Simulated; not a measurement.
Input:

ZnGeN₂:
```cif
data_Ge4N8Zn4
_chemical_formula_sum 'N8 Zn4 Ge4'
_space_group_name_H-M_alt 'P 1'
_space_group_IT_number 1
_cell_length_a 5.44584
_cell_length_b 6.40917
_cell_length_c 5.18724
_cell_angle_alpha 90.000
_cell_angle_beta 90.000
_cell_angle_gamma 90.000
loop_
_space_group_symop_operation_xyz
  'x, y, z'
loop_
_atom_site_label
_atom_site_type_symbol
_atom_site_fract_x
_atom_site_fract_y
_atom_site_fract_z
_atom_site_occupancy
N1 N 0.06726 0.11139 0.35985 1
N2 N 0.93274 0.88861 0.85985 1
N3 N 0.43274 0.61139 0.85985 1
N4 N 0.56726 0.38861 0.35985 1
Zn1 Zn 0.08402 0.62466 0.99964 1
Zn2 Zn 0.91598 0.37534 0.49964 1
Zn3 Zn 0.41598 0.12466 0.49964 1
Zn4 Zn 0.58402 0.87534 0.99964 1
Ge1 Ge 0.07724 0.12545 0.99994 1
Ge2 Ge 0.92276 0.87455 0.49994 1
Ge3 Ge 0.42276 0.62545 0.49994 1
Ge4 Ge 0.57724 0.37455 0.99994 1
N5 N 0.09670 0.63894 0.39056 1
N6 N 0.90330 0.36106 0.89056 1
N7 N 0.40330 0.13894 0.89056 1
N8 N 0.59670 0.86106 0.39056 1
```

This is the PBEsol-relaxed structure.

Question: All from DFT-PBEsol with PAW potentials, unless another level is named. Predict the HSE06 gap on the PBEsol cell.

Answer: 3.22 eV.

Question: Predict the hole effective mass.

Answer: 0.18, 2.5, 2.9 mₑ (principal values).

Question: Next, the valence-band maximum?

Answer: at Γ.

Space group Pna2_1. Symmetry was held in the PBEsol relaxation. Spin–orbit coupling is left out wherever it is not named.

Potentials: the later of the program's two PAW sets.
